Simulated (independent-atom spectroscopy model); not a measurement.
## X-ray reflectivity of AlAs / PbS / GaAs

Calculated: specular X-ray reflectivity by Parratt recursion with Névot-Croce roughness and Henke factors; no beam divergence or background; θ is the grazing angle of incidence, not 2θ. Photon energy 17479.3 eV; layers from the top.

```
layer  density (g/cm³)  thickness (nm)  roughness of its top (nm)
 AlAs             3.59            4.48                       0.48
  PbS             7.46            5.97                       0.92
 GaAs             5.32       substrate                       0.25
```

(θ (°), log₁₀ R): (0.090, -0.04), (0.130, -0.11), (0.170, -0.77), (0.210, -1.63), (0.250, -3.01), (0.290, -2.95), (0.330, -2.82), (0.370, -3.12), (0.410, -3.48), (0.450, -3.40), (0.490, -3.33), (0.530, -3.51), (0.570, -3.98), (0.610, -4.97), (0.650, -4.74), (0.690, -4.45), (0.730, -4.63), (0.770, -5.32), (0.810, -5.67), (0.850, -5.01), (0.890, -4.92), (0.930, -5.19), (0.970, -6.04), (1.010, -6.37), (1.050, -5.63), (1.090, -5.57), (1.130, -5.92), (1.170, -7.08), (1.210, -6.65), (1.250, -6.13), (1.290, -6.14), (1.330, -6.54), (1.370, -7.46), (1.410, -6.94), (1.450, -6.62), (1.490, -6.69), (1.530, -7.08), (1.570, -7.54), (1.610, -7.25), (1.650, -7.09)

The reflectivity stays below one half from 0.17° on. Away from its ends the grid shows 8 minima deeper than 0.02 in log₁₀ R, and log₁₀ R is -7.1 at 1.65°.
